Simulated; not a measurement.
Question: Monolayer Mo$_{2}$CO$_{2}$ (M2XT2 MXene (hcp sites)-type, P-3m1 in the vacuum cell, 5 atoms) is relaxed with DFT-r²SCAN+D4 with PAW potentials. What in-plane lattice and thickness result?

Answer: a = 2.858 Å; 5.16 Å between the outermost nuclei.

Electronic character: metallic. Work function: 7.57 eV. Gap with spin–orbit coupling: none. Bader charges: O -0.99, Mo +1.70, C -1.42 e.

The layer was typed in or built on a layer type; whether it exists free-standing was not checked. The cell was relaxed with r²SCAN+D4 under the symmetry of its start; whether a distortion lowers the energy is not shown. No spin polarisation was allowed. No Hubbard U is applied. Spin–orbit coupling is left out wherever it is not named.

Potentials: the later of the program's two PAW sets.
